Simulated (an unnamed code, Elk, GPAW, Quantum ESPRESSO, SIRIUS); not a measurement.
# One calculation of TaRu, 7 ways

```
Ta Ru
1.0
     3.18700    0.00000    0.00000
     0.00000    3.18700    0.00000
     0.00000    0.00000    3.18700
Ta Ru
1 1
Direct
  0.50000 0.50000 0.50000
  0.00000 0.00000 0.00000
```

Alike in all runs: task equation of state; functional PBEsol; k mesh 8 × 8 × 8; occupations fermi-dirac, width 0.05 eV; no spin polarisation; no spin-orbit coupling.

| program and potentials | plane-wave cutoff (eV) | notes | equilibrium volume (Å³/atom) | bulk modulus (GPa) |
| --- | --- | --- | --- | --- |
| unnamed code, unnamed-code PAW | 420 | potentials made for PBE, which the unnamed code adapts in part | ? | ? |
| SIRIUS, all-electron FP-LAPW, apw+lo standard | - | - | 15.50 | 274.4 |
| unnamed code, all-electron LAPW, scalar-relativistic | - | - | 15.51 | 271.0 |
| SIRIUS, PseudoDojo 0.4.1 PBEsol standard (scalar relativistic) | 1152 | - | 15.51 | 271.3 |
| Elk, all-electron APW+lo, large basis | - | - | 15.51 | 271.5 |
| Quantum ESPRESSO, GBRV 1.5 PBEsol | 762 | - | 15.49 | 272.9 |
| GPAW, PAW data sets generated for this functional | 600 | - | 15.51 | 270.2 |

Task: Estimate from the other rows what the run with the unnamed code, unnamed-code PAW gave.

Result: Equilibrium volume 15.50 Å³/atom; bulk modulus 272.4 GPa. The other rows, which needn't bracket it: equilibrium volume 15.49 to 15.51; bulk modulus 270.2 to 274.4.

The unnamed code was a development build. The version of Quantum ESPRESSO was 7.5.
